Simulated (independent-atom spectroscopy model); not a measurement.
Model calculation of the angle-resolved photoelectron peak ratio of a uniform film on a substrate, with effective attenuation lengths from TPP-2M inelastic mean free paths (nominal band gaps) corrected for elastic scattering by the single-scattering albedo, Dirac-Hartree-Slater cross sections, magic-angle geometry in the dipole approximation. Angles are from the surface normal. Film TiO₂ (4.16 g/cm³) on MgO (3.58 g/cm³), photon energy 1253.6 eV, peaks Ti 2p3/2 (film) and Mg 2s (substrate).

Attenuation lengths: 1.50 nm for the film peak in the film, 2.07 nm for the substrate peak in the film and 2.41 nm in the substrate.

Problem. The model is R = R∞·[1 − exp(−d/(L_f cos θ))]/exp(−d/(L_s cos θ)), with L_f and L_s the lengths of the film and substrate peaks in the film, and R∞ = 3.523 the ratio of the two bulk signals. How thick is the film?

| emission angle (°) | film/substrate ratio |
| --- | --- |
| 0 | 0.946 |
| 10 | 0.961 |
| 20 | 1.01 |
| 30 | 1.10 |
| 40 | 1.26 |
| 45 | 1.37 |
| 50 | 1.52 |
| 55 | 1.73 |

Solution. d = 0.38 nm. At normal emission 1 − exp(−d/L_f) = 0.224 and exp(−d/L_s) = 0.832, which gives R ≈ 0.946.
